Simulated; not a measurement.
Is this InCu stable against decomposition?

Computed with DFT PBE, scalar-relativistic, plane waves, PAW. All cells share a 420 eV cutoff and Γ-centred k meshes spaced at most about 0.3 Å⁻¹ (about 0.25 or finer for metals, 2π included). No spin polarisation.

Formation energies are uncorrected and refer to the elements' standard structures at the same level.

Temperature and zero-point effects are left out.

The competitors are the elements and 7 reference phases of this chemical system (from databases or known types: In2Cu, In3Cu, In3Cu7, In7Cu10, InCu, InCu2, InCu3), relaxed at the same level; some compounds that the Crystallography Open Database lists (In4Cu9) aren't among them, so the margin is a lower bound.

The candidate was reached from: WN type (Fm-3m).

```
In Cu
1.0
     0.00000    2.73047    2.73047
     2.73047    0.00000    2.73047
     2.73047    2.73047    0.00000
In Cu
1 1
Cartesian
  2.7305 2.7305 2.7305
  0.0000 0.0000 0.0000
```

The lowest competing mixture at this composition:

| phase | space group | source | share of atoms | ΔE_f (eV/atom) |
| --- | --- | --- | --- | --- |
| In | - | element | 0.1500 | -0.0017 |
| In7Cu10 | C2/m (No. 12) | Materials Project | 0.8500 | -0.012 |

The lowest database cell of In (-0.0017) lies slightly below the reference, hence the non-zero entry.

**Question.** What are the hull's energy here, the candidate's formation energy and its margin?

**Answer.** The hull lies at -0.010 eV/atom, the weighted sum of the last column. The candidate has 0.247 eV/atom, which is at least 0.26 eV/atom above it. The candidate matches no cell in the subsets of the Crystallography Open Database and the Materials Project at hand. The margin is far too high for a likely synthesis. It has the rock salt type.
